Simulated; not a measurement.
YNi₅:
```xyz
6
Lattice="4.8430 0.0000 0.0000 -2.4215 4.1942 0.0000 0.0000 0.0000 3.9133" Properties=species:S:1:pos:R:3 pbc="T T T"
Y      0.0000     0.0000     0.0000
Ni    -1.2108     2.0971     1.9566
Ni     2.4215     0.0000     1.9566
Ni     1.2108     2.0971     1.9566
Ni     0.0000     2.7961     0.0000
Ni     2.4215     1.3981     0.0000
```
The run started spin-polarised and ended ferrimagnetic, with the Ni moments parallel and a small opposite moment on Y.

Relaxed with r²SCAN. Special points in fractions of this cell's reciprocal vectors: Γ (0.000, 0.000, 0.000); M (0.500, 0.000, 0.000); K (0.333, 0.333, 0.000); A (0.000, 0.000, 0.500); L (0.500, 0.000, 0.500); H (0.333, 0.333, 0.500).

Task: List the band energies nearest the Fermi level at these points for r²SCAN (plane waves, PAW).

Result: In eV from the Fermi level; about four levels below and three above (degenerate sets whole), none deeper than 8.9 eV; points with the same levels are listed once.

```
k                            below                above
---  -----------------------------  -------------------
Γ ↑  -1.05 -1.05 -0.49 -0.42 -0.42       1.12 1.29 1.29
M ↑        -1.21 -1.16 -0.94 -0.42       0.26 1.36 2.06
K ↑        -0.97 -0.97 -0.62 -0.43       1.88 2.91 2.91
A ↑        -0.75 -0.49 -0.40 -0.40       0.10 0.10 0.83
L ↑        -0.90 -0.52 -0.44 -0.35  0.09 1.94 2.41 2.41
H ↑  -1.05 -1.05 -1.00 -0.72 -0.72       0.22 0.22 0.79
Γ ↓  -0.86 -0.86 -0.80 -0.51 -0.51       0.57 0.57 0.68
M ↓        -0.73 -0.70 -0.63 -0.51       0.39 0.57 1.88
K ↓        -0.60 -0.42 -0.42 -0.26  0.57 2.00 3.05 3.05
A ↓  -0.76 -0.76 -0.30 -0.22 -0.22  0.04 0.04 0.51 0.51
L ↓        -0.70 -0.42 -0.33 -0.09       0.01 0.19 0.53
H ↓        -0.59 -0.59 -0.54 -0.50  0.16 0.16 0.71 0.71
```

Space group P6/mmm. The workflow started from a Materials Project entry (that database holds measured and hypothetical structures alike); the Crystallography Open Database files this formula in space group No. 191, but the cells were not matched. Its standing as an ambient phase is unchecked. The cell was relaxed with r²SCAN under the symmetry of its start; its stability against distortions is not shown here. The final state is ferrimagnetic, the only order run, not a proven ground state. Other orbital occupations within this spin state were not tried. For itinerant 3d metals, meta-GGAs of the SCAN family and hybrids are commonly reported to give too large moments. Spin–orbit coupling is left out wherever it is not named.

Potentials: the later of the program's two PAW sets.
